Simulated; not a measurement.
An input:

Input:
```yaml
crystal:
  lattice:
    - [0.0, 3.2725880531, 3.2725880531]
    - [3.2725880531, 0.0, 3.2725880531]
    - [3.2725880531, 3.2725880531, 0.0]
  atoms:
    - { symbol: Sn, position: [0.5, 0.5, 0.5] }
    - { symbol: Sn, position: [0.75, 0.75, 0.75] }
kpoints:
  mp_grid: { grid: [11, 11, 11] }
  band_path:
    path:
      - [[0.0, 0.0, 0.0], [0.5, 0.0, 0.5], [0.625, 0.25, 0.625]]  # Γ-X-U
      - [[0.375, 0.375, 0.75], [0.0, 0.0, 0.0], [0.5, 0.5, 0.5], [0.5, 0.25, 0.75], [0.5, 0.0, 0.5]]  # K-Γ-L-W-X
    npoints: 18
hamiltonian:
  xc: r2scan
  dispersion: d4
  pseudopotentials: { paw: { folder: ./paw }, kind: paw }
scf:
  n_extra_bands: 8
  convergence: { dr2_threshold: 0.0000000001 }
  occupations: { method: gaussian, width: 0.1 }
checkpoint: { write: metal.run }
output:
  forces: true
  stress: true
  eigenvalues: true
  cutoff_correction: 700 eV
  dos:
    e_range: [-15.0, 12.0]
    de: 0.05
    nscf_kmesh: { grid: [16, 16, 16] }
    projected: { site_lists: { cell: [Sn] } }
```

Problem. How many symmetry operations and irreducible k-points will the run report?

Solution. 48 operations, 56 of 1331 k-points.

Problem. With a cutoff of 500 eV, how many plane waves at Γ?

Solution. 1807.

It took around 27 core-seconds (rough) on shared server cores.

Space group Fd-3m (diamond). This is a known low-temperature phase of the composition, computed here at zero pressure and temperature. The cell was relaxed with r²SCAN+D4 under the symmetry of its start; its stability against distortions is not shown here. The pairwise dispersion correction was not fitted to metals. Spin–orbit coupling is left out wherever it is not named.

Potentials: the earlier of the program's two PAW sets. The files were generated under PBE; for other functionals the program regenerates the frozen cores, and for LDA and PBEsol the local potential too.

The program is a plane-wave DFT code.
